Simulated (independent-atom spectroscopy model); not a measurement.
# Tc₃P: electron backscattering and penetration

Material: Tc₃P, density 10.029 g/cm³ (from a DFT-relaxed cell). Monte Carlo simulation with 6000 electron tracks, free-atom Dirac elastic cross sections and the Joy-Luo stopping power; no straggling, secondaries or channelling.

Beam tilt 70° from the normal.

```csv
beam (keV),backscatter coefficient,mean exit energy / beam energy,depth holding 99 % of tracks (nm),median deposition depth (nm),radius holding 90 % of exits (nm)
3,0.58,0.78,41,9.1,26
5,0.61,0.80,90,20,55
30,0.63,0.84,1500,400,900
```

Run: 0.60 s of CPU time on 1 thread of Intel(R) Xeon(R) Processor @ 2.60GHz (shared host), peak memory 0.87 GiB.
